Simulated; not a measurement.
ZnSe2O5 in space group Pbcn (No. 60; Pearson symbol oP32), PBE in a plane-wave PAW code, all energies at zero smearing, with the estimated change up to a 700 eV cutoff added, with one set of potentials and settings (totals compare only within such a set). Cell of 32 atoms (4 Zn, 8 Se, 20 O): -68357.859 eV.

```
element                            reference phase  E (eV/atom)
-------  -----------------------------------------  -----------
Zn                       C2/m, 3 atoms in the cell   -3319.0295
Se                     P3_121, 3 atoms in the cell   -5469.0798
O        C2/m, 4 atoms in the cell, spin-polarised    -565.0000
```

Formation energy per atom, worked out: (-68357.859 − 4×(-3319.0295) − 8×(-5469.0798) − 20×(-565.0000))/32 = -0.909 eV/atom (-88 kJ per mol of atoms), at 0 K, without zero-point energy or fitted corrections.

The workflow started from a Materials Project entry (that database holds measured and hypothetical structures alike); the Crystallography Open Database copy checked does not list it. Its standing as an ambient phase is unchecked. Symmetry was held in the PBE relaxation; whether a distortion lowers the energy is not shown. The references are the lowest solids computed at this level, not always the standard phases (solids in place of the gases).

Potentials: the later of the program's two PAW sets.
